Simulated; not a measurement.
Input:

TiN (rock salt)

```yaml
crystal:
  lattice:
    - [0.00000, 2.12350, 2.12350]
    - [2.12350, 0.00000, 2.12350]
    - [2.12350, 2.12350, 0.00000]
  atoms:
    - { symbol: Ti, position: [0.00000, 0.00000, 0.00000] }
    - { symbol: N, position: [0.50000, 0.50000, 0.50000] }
```

Equation-of-state scan: isotropic scaling of the cell above, V₀ being its volume. Symmetry pins the atoms to their sites.

Computed with PBE (plane waves to 420 eV, PAW, scalar-relativistic). k mesh 19×19×19 (Γ-centred), Fermi-Dirac smearing 0.05 eV. Energies are smeared free energies. Compression counts positive. The relaxation of TiN began in Pnma and ended in this group. TiN is run without spin polarisation. TiN was relaxed with its symmetry unable to fall. ΔE is measured from the relaxed starting cell.

The scan covers V/V₀ from 0.840 to 1.160 in 9 points.

What is the fitted pressure derivative B₀′?

4.2.

What bulk modulus B₀ follows from a third-order Birch-Murnaghan fit?

276 GPa.

(A scan under strain: stresses follow from slopes of the energy per volume, elastic moduli from its curvatures.)
